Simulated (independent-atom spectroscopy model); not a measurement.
# X-ray reflectivity of In₂O₃ / La / MgF₂ / MgO

Simulated: specular X-ray reflectivity by Parratt recursion with Névot-Croce roughness and Henke factors; no beam divergence or background; θ is the grazing angle of incidence, not 2θ. Photon energy 6930.3 eV; layers from the top.

```
layer  density (g/cm³)  thickness (nm)  roughness of its top (nm)
In₂O₃             7.04              30                       0.56
   La             5.35            2.94                       0.69
 MgF₂             2.89            2.95                       0.55
  MgO             3.58       substrate                       0.41
```

| θ (°) | log₁₀ R |
| --- | --- |
| 0.08 | -0.02 |
| 0.11 | -0.03 |
| 0.14 | -0.03 |
| 0.17 | -0.04 |
| 0.2 | -0.05 |
| 0.23 | -0.06 |
| 0.26 | -0.07 |
| 0.29 | -0.09 |
| 0.32 | -0.11 |
| 0.35 | -0.14 |
| 0.38 | -0.19 |
| 0.41 | -0.31 |
| 0.44 | -0.65 |
| 0.47 | -0.83 |
| 0.5 | -0.99 |
| 0.53 | -1.51 |
| 0.56 | -1.39 |
| 0.59 | -1.35 |
| 0.62 | -1.70 |
| 0.65 | -2.13 |
| 0.68 | -1.85 |
| 0.71 | -1.80 |
| 0.74 | -2.06 |
| 0.77 | -2.47 |
| 0.8 | -2.37 |
| 0.83 | -2.24 |
| 0.86 | -2.34 |
| 0.89 | -2.61 |
| 0.92 | -2.74 |
| 0.95 | -2.69 |
| 0.98 | -2.71 |
| 1.01 | -2.83 |
| 1.04 | -2.90 |
| 1.07 | -2.94 |
| 1.1 | -3.05 |
| 1.13 | -3.19 |
| 1.16 | -3.20 |
| 1.19 | -3.12 |
| 1.22 | -3.16 |
| 1.25 | -3.37 |
| 1.28 | -3.62 |
| 1.31 | -3.53 |
| 1.34 | -3.37 |
| 1.37 | -3.40 |
| 1.4 | -3.64 |
| 1.43 | -3.95 |
| 1.46 | -3.86 |
| 1.49 | -3.67 |
| 1.52 | -3.67 |
| 1.55 | -3.85 |

The reflectivity stays below one half from 0.41° on. Away from its ends the grid shows 7 minima deeper than 0.02 in log₁₀ R, and log₁₀ R is -3.9 at 1.55°.
